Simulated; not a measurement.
A relaxation computed with an electronic-structure code, from input to last step.

```yaml
crystal:
  lattice:
    - [2.9673522807, 1.7132016379, 4.993709173]
    - [-2.9673522807, 1.7132016379, 4.993709173]
    - [0.0, -3.426403276, 4.993709173]
  atoms:
    - { symbol: Nb, position: [0.1775, 0.3225, 0.75] }
    - { symbol: Nb, position: [0.75, 0.1775, 0.3225] }
    - { symbol: Nb, position: [0.3225, 0.75, 0.1775] }
    - { symbol: Nb, position: [0.8225, 0.6775, 0.25] }
    - { symbol: Nb, position: [0.25, 0.8225, 0.6775] }
    - { symbol: Nb, position: [0.6775, 0.25, 0.8225] }
    - { symbol: Sb, position: [0.5, 0.5, 0.5] }
    - { symbol: Sb, position: [0.0, 0.0, 0.0] }
basis:
  ecutwfc: 420
kpoints:
  mp_grid: { grid: [6, 6, 6] }
hamiltonian:
  xc: pbe
scf:
  occupations: { method: gaussian, width: 0.1 }
  lower_state_search: "off"
output:
  forces: true
  stress: true
  eigenvalues: true
relax:
  adjacent_minimum: "off"
  f_tol: 0.04
  max_steps: 70
  cell: { stress_tol: 0.4 }
```

```bash
dft run input.yaml --threads 1 --pin off --max-ram 2560MiB --backend cpu --events-out ev --progress --plain --runs-dir out
```

Theory: DFT PBE, scalar-relativistic, plane waves, PAW.

Of 24 frames 10 are shown, positions in Å and forces in eV/Å; the SCF threshold varies from step to step. Steps run on the plane waves of an earlier cell, with a Pulay correction in the pressure. The basis is chosen afresh for the last frame, the zero of the energies, and at times for earlier ones too; energy and pressure step there, also at an unchanged geometry. 

```xyz
8
Lattice="2.9674 1.7132 4.9937 -2.9674 1.7132 4.9937 0.0000 -3.4264 4.9937" Properties=species:S:1:pos:R:3:forces:R:3 pbc="T T T" step=1 free_energy_over_end_meV_per_atom=5259.71 pressure_GPa=110.72
Nb   -0.4303   -1.7132    6.2421   -6.5153    0.0000    0.0000
Nb    1.6988    0.4840    6.2421    3.2576   -5.6424    0.0000
Nb   -1.2685    1.2292    6.2421    3.2576    5.6424    0.0000
Nb    0.4303    1.7132    8.7390    6.5153    0.0000    0.0000
Nb   -1.6988   -0.4840    8.7390   -3.2576    5.6424    0.0000
Nb    1.2685   -1.2292    8.7390   -3.2576   -5.6424    0.0000
Sb    0.0000    0.0000    7.4906    0.0000    0.0000    0.0000
Sb    0.0000    0.0000    0.0000    0.0000    0.0000    0.0000
8
Lattice="3.2580 1.8810 5.3916 -3.2580 1.8810 5.3916 0.0000 -3.7620 5.3916" Properties=species:S:1:pos:R:3:forces:R:3 pbc="T T T" step=4 free_energy_over_end_meV_per_atom=1857.54 pressure_GPa=4.11
Nb   -0.9975   -1.8810    6.7394   -2.2815    0.0000    0.0000
Nb    2.1277    0.0767    6.7394    1.1408   -1.9759    0.0000
Nb   -1.1303    1.8043    6.7394    1.1408    1.9759    0.0000
Nb    0.9975    1.8810    9.4352    2.2815    0.0000    0.0000
Nb   -2.1277   -0.0767    9.4352   -1.1408    1.9759    0.0000
Nb    1.1303   -1.8043    9.4352   -1.1408   -1.9759    0.0000
Sb    0.0000    0.0000    8.0873    0.0000    0.0000    0.0000
Sb    0.0000    0.0000    0.0000    0.0000    0.0000    0.0000
8
Lattice="3.2244 1.8616 5.2796 -3.2244 1.8616 5.2796 0.0000 -3.7232 5.2796" Properties=species:S:1:pos:R:3:forces:R:3 pbc="T T T" step=6 free_energy_over_end_meV_per_atom=1102.51 pressure_GPa=-7.17
Nb   -1.4140   -1.8616    6.5995   -2.2277    0.0000    0.0000
Nb    2.3192   -0.2937    6.5995    1.1138   -1.9292    0.0000
Nb   -0.9052    2.1553    6.5995    1.1138    1.9292    0.0000
Nb    1.4140    1.8616    9.2392    2.2277    0.0000    0.0000
Nb   -2.3192    0.2937    9.2392   -1.1138    1.9292    0.0000
Nb    0.9052   -2.1553    9.2392   -1.1138   -1.9292    0.0000
Sb    0.0000    0.0000    7.9194    0.0000    0.0000    0.0000
Sb    0.0000    0.0000    0.0000    0.0000    0.0000    0.0000
8
Lattice="3.1740 1.8325 5.1008 -3.1740 1.8325 5.1008 0.0000 -3.6650 5.1008" Properties=species:S:1:pos:R:3:forces:R:3 pbc="T T T" step=9 free_energy_over_end_meV_per_atom=810.84 pressure_GPa=-1.73
Nb   -1.6218   -1.8325    6.3761    0.0207    0.0000    0.0000
Nb    2.3979   -0.4882    6.3761   -0.0103    0.0179    0.0000
Nb   -0.7761    2.3208    6.3761   -0.0103   -0.0179    0.0000
Nb    1.6218    1.8325    8.9265   -0.0207    0.0000    0.0000
Nb   -2.3979    0.4882    8.9265    0.0103   -0.0179    0.0000
Nb    0.7761   -2.3208    8.9265    0.0103    0.0179    0.0000
Sb    0.0000    0.0000    7.6513    0.0000    0.0000    0.0000
Sb    0.0000    0.0000    0.0000    0.0000    0.0000    0.0000
8
Lattice="3.2256 1.8623 4.7936 -3.2256 1.8623 4.7936 0.0000 -3.7247 4.7936" Properties=species:S:1:pos:R:3:forces:R:3 pbc="T T T" step=11 free_energy_over_end_meV_per_atom=762.40 pressure_GPa=-0.48
Nb   -1.6703   -1.8623    5.9920   -0.0775    0.0000    0.0000
Nb    2.4480   -0.5154    5.9920    0.0387   -0.0671    0.0000
Nb   -0.7777    2.3777    5.9920    0.0387    0.0671    0.0000
Nb    1.6703    1.8623    8.3888    0.0775    0.0000    0.0000
Nb   -2.4480    0.5154    8.3888   -0.0387    0.0671    0.0000
Nb    0.7777   -2.3777    8.3888   -0.0387   -0.0671    0.0000
Sb    0.0000    0.0000    7.1904    0.0000    0.0000    0.0000
Sb    0.0000    0.0000    0.0000    0.0000    0.0000    0.0000
8
Lattice="3.3889 1.9566 4.0569 -3.3889 1.9566 4.0569 0.0000 -3.9131 4.0569" Properties=species:S:1:pos:R:3:forces:R:3 pbc="T T T" step=14 free_energy_over_end_meV_per_atom=591.79 pressure_GPa=0.78
Nb   -1.8161   -1.9566    5.0711    0.5354    0.0000    0.0000
Nb    2.6025   -0.5945    5.0711   -0.2677    0.4637    0.0000
Nb   -0.7864    2.5511    5.0711   -0.2677   -0.4637    0.0000
Nb    1.8161    1.9566    7.0995   -0.5354    0.0000    0.0000
Nb   -2.6025    0.5945    7.0995    0.2677   -0.4637    0.0000
Nb    0.7864   -2.5511    7.0995    0.2677    0.4637    0.0000
Sb    0.0000    0.0000    6.0853    0.0000    0.0000    0.0000
Sb    0.0000    0.0000    0.0000    0.0000    0.0000    0.0000
8
Lattice="3.4910 2.0155 3.5700 -3.4910 2.0155 3.5700 0.0000 -4.0310 3.5700" Properties=species:S:1:pos:R:3:forces:R:3 pbc="T T T" step=16 free_energy_over_end_meV_per_atom=283.11 pressure_GPa=2.62
Nb   -1.8480   -2.0155    4.4625    0.5427    0.0000    0.0000
Nb    2.6695   -0.5927    4.4625   -0.2714    0.4700    0.0000
Nb   -0.8215    2.6082    4.4625   -0.2714   -0.4700    0.0000
Nb    1.8480    2.0155    6.2476   -0.5427    0.0000    0.0000
Nb   -2.6695    0.5927    6.2476    0.2714   -0.4700    0.0000
Nb    0.8215   -2.6082    6.2476    0.2714    0.4700    0.0000
Sb    0.0000    0.0000    5.3550    0.0000    0.0000    0.0000
Sb    0.0000    0.0000    0.0000    0.0000    0.0000    0.0000
8
Lattice="3.6796 2.1244 3.1133 -3.6796 2.1244 3.1133 0.0000 -4.2488 3.1133" Properties=species:S:1:pos:R:3:forces:R:3 pbc="T T T" step=19 free_energy_over_end_meV_per_atom=57.27 pressure_GPa=-0.60
Nb   -1.8595   -2.1244    3.8916    0.0058    0.0000    0.0000
Nb    2.7695   -0.5481    3.8916   -0.0029    0.0050    0.0000
Nb   -0.9101    2.6725    3.8916   -0.0029   -0.0050    0.0000
Nb    1.8595    2.1244    5.4483   -0.0058    0.0000    0.0000
Nb   -2.7695    0.5481    5.4483    0.0029   -0.0050    0.0000
Nb    0.9101   -2.6725    5.4483    0.0029    0.0050    0.0000
Sb    0.0000    0.0000    4.6699    0.0000    0.0000    0.0000
Sb    0.0000    0.0000    0.0000    0.0000    0.0000    0.0000
8
Lattice="3.6756 2.1221 3.1099 -3.6756 2.1221 3.1099 0.0000 -4.2442 3.1099" Properties=species:S:1:pos:R:3:forces:R:3 pbc="T T T" step=21 free_energy_over_end_meV_per_atom=10.84 pressure_GPa=3.63
Nb   -1.8567   -2.1221    3.8874   -0.0160    0.0000    0.0000
Nb    2.7661   -0.5469    3.8874    0.0080   -0.0138    0.0000
Nb   -0.9095    2.6690    3.8874    0.0080    0.0138    0.0000
Nb    1.8567    2.1221    5.4424    0.0160    0.0000    0.0000
Nb   -2.7661    0.5469    5.4424   -0.0080    0.0138    0.0000
Nb    0.9095   -2.6690    5.4424   -0.0080   -0.0138    0.0000
Sb    0.0000    0.0000    4.6649    0.0000    0.0000    0.0000
Sb    0.0000    0.0000    0.0000    0.0000    0.0000    0.0000
8
Lattice="3.7436 2.1614 3.0576 -3.7436 2.1614 3.0576 0.0000 -4.3227 3.0576" Properties=species:S:1:pos:R:3:forces:R:3 pbc="T T T" step=24 free_energy_over_end_meV_per_atom=0.00 pressure_GPa=-0.04
Nb   -1.8720   -2.1614    3.8220    0.0004    0.0000    0.0000
Nb    2.8078   -0.5405    3.8220   -0.0002    0.0003    0.0000
Nb   -0.9358    2.7019    3.8220   -0.0002   -0.0003    0.0000
Nb    1.8720    2.1614    5.3508   -0.0004    0.0000    0.0000
Nb   -2.8078    0.5405    5.3508    0.0002   -0.0003    0.0000
Nb    0.9358   -2.7019    5.3508    0.0002    0.0003    0.0000
Sb    0.0000    0.0000    4.5864    0.0000    0.0000    0.0000
Sb    0.0000    0.0000    0.0000    0.0000    0.0000    0.0000
```

The start puts this composition into another compound's structure type, which needn't suit it. At the end the space group is Pm-3n (tolerance 0.05 Å).

The run took 6.3 min on 1 thread of Arm Neoverse V2, on a shared host, peak memory 0.57 GiB.

The k mesh is coarse.